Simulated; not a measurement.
A starting guess for Si2Mo:

```xyz
6
Lattice="0.0000 4.0835 4.2234 2.3709 0.0000 4.2234 2.3709 4.0835 0.0000" Properties=species:S:1:pos:R:3 pbc="T T T"
Si     2.3709     5.4188     4.2234
Si     2.3709     2.7482     4.2234
Si     3.5564     4.7899     6.3352
Si     3.5564     7.4605     6.3352
Mo     0.0000     0.0000     0.0000
Mo     1.1855     2.0417     2.1117
```

### Question
What pressure and largest force component does plane-wave PAW PBE find here?

### Answer
0.3 GPa and 0.02 eV/Å.

### Question
Cell and atoms are relaxed under the start's symmetry. What changes?

### Answer
The volume shrinks by 0.6 % and the energy changes by -19 meV/atom; space group Fddd. Structure at the end of this first relaxation, on a coarse k-mesh:
```xyz
6
Lattice="0.0000 4.0286 4.3782 2.3045 0.0000 4.3782 2.3045 4.0286 0.0000" Properties=species:S:1:pos:R:3 pbc="T T T"
Si     2.3045     5.3461     4.3782
Si     2.3045     2.7110     4.3782
Si     3.4567     4.7253     6.5672
Si     3.4567     7.3604     6.5672
Mo     0.0000     0.0000     0.0000
Mo     1.1522     2.0143     2.1891
```

A made-up cell: these elements were put on the sites of a structure type; neither database checked (COD, Materials Project) lists it. It is not the phase usual at ambient conditions (space group No. 139). The cell was relaxed with PBE under the symmetry of its start; its stability against distortions is not shown here. The run is not spin-polarised.

Potentials: the later of the program's two PAW sets.
